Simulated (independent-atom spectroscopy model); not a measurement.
**HoSi₂Pt₂: ion backscattering**

Material: HoSi₂Pt₂, density 12.022 g/cm³ (from a cell in the Crystallography Open Database). Calculated for a thin film: kinematic factor at the mean atomic weight, Rutherford cross section in the laboratory frame with L'Ecuyer screening, area = atoms × cross section. Energy loss, isotope splitting and nuclear resonances are left out, resolution is ideal, and atoms about as light as the ion give no peak.

Conditions: 1.5 MeV ⁴He ions, scattering angle 170°.

```
energy (keV)  assignment  relative intensity  kinematic factor  cross section (b/sr)
         849          Si                 3.2            0.5657                 0.439
        1362          Ho                37.0            0.9081                  10.3
        1383          Pt               100.0            0.9218                  13.9
```
